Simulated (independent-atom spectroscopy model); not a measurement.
## Angle-resolved photoemission from 4.8 nm Bi₂Se₃ on SiO₂

Simulated: angle-resolved photoelectron peak ratio of a uniform film on a substrate, with effective attenuation lengths from TPP-2M inelastic mean free paths (nominal band gaps) corrected for elastic scattering by the single-scattering albedo, Dirac-Hartree-Slater cross sections, magic-angle geometry in the dipole approximation. Angles are from the surface normal. Film Bi₂Se₃ (6.78 g/cm³) on SiO₂ (2.2 g/cm³), photon energy 1486.7 eV, peaks Bi 4f7/2 (film) and O 1s (substrate).

Attenuation lengths: 2.24 nm for the film peak in the film, 1.71 nm for the substrate peak in the film and 2.59 nm in the substrate.

The ratio is R = R∞·[1 − exp(−d/(L_f cos θ))]/exp(−d/(L_s cos θ)), with L_f and L_s the first two lengths and R∞ = 1.152 the ratio of the bulk signals, which holds the third.

```csv
emission angle (°),film/substrate ratio
0,16.8
10,17.6
20,20.4
30,26.8
40,42.0
45,57.7
50,86.9
55,149
```
